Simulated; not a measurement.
Q: Name crystals whose computed values (PBE (plane waves, PAW)) fall in these windows: gap (eV) 1.8 to 2.3; highest Γ mode, no LO–TO term (cm⁻¹) 660 to 900; G_Hill (GPa) 31 to 43.

A: 

```json
[
 {"crystal": "TiPbO3, P4mm (Pb on 1a, Ti on 1b, O on 1b, O on 2c)", "gap (eV)": "1.97", "highest Γ mode, no LO–TO term (cm⁻¹)": "754", "G_Hill (GPa)": "38.1"}
]
```
Others may fit too.

Relaxed far from the usual cell of the phase: TiPbO3, P4mm (Pb on 1a, Ti on 1b, O on 1b, O on 2c). The cell was relaxed under the symmetry of its start. Rows with no word on spin ran without spin polarisation. Spin–orbit coupling is left out wherever it is not named.

Potentials: the later of the program's two PAW sets.
